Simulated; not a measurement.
Polymorphs of N, each relaxed with plane-wave PAW LDA:

A: P6_3/mmc
a = 3.520 Å, b = 3.520 Å, c = 6.840 Å, α = 90.00°, β = 90.00°, γ = 120.00°

```tsv
atom	site	symmetry	x	y	z
N	4f	3m.	0.3333	0.6667	0.1700
```

B: P4_2/mnm
a = 3.7175 Å, b = 3.7175 Å, c = 4.9573 Å, α = 90.00°, β = 90.00°, γ = 90.00°

```json
[
 {"atom": "N", "site": "4f", "symmetry": "m.2m", "x": "0.1040", "y": "0.1040", "z": "0.0000"}
]
```

C: α-N2 (Pa-3)
a = b = c = 5.2234 Å, α = β = γ = 90.00°

| atom | site | symmetry | x | y | z |
|---|---|---|---|---|---|
| N | 8c | .3. | 0.0605 | 0.0605 | 0.0605 |

Task: Rank these by energy per atom at 0 K (lowest first), as LDA gives it.

Result: B (+0 meV/atom), C (+5 meV/atom), A (+16 meV/atom)

Task: Give each one's gap.

Result: A 6.40 eV; B 6.18 eV; C 6.87 eV.

Not the usual ambient phase: A; B. Relaxed far from the usual cell of the phase: C. Gas or liquid at ambient conditions: A; B; C. Weakly bound layers, chains or molecules computed without a dispersion correction, so cells and soft constants are ill determined: A; B; C. All cells were relaxed under the symmetry of their starts (and spin orders); stability against distortions was not tested throughout.

Energies hold the estimated change up to a 700 eV cutoff; steps of a few meV lie near the error of the meshes.

Potentials: the later of the program's two PAW sets.
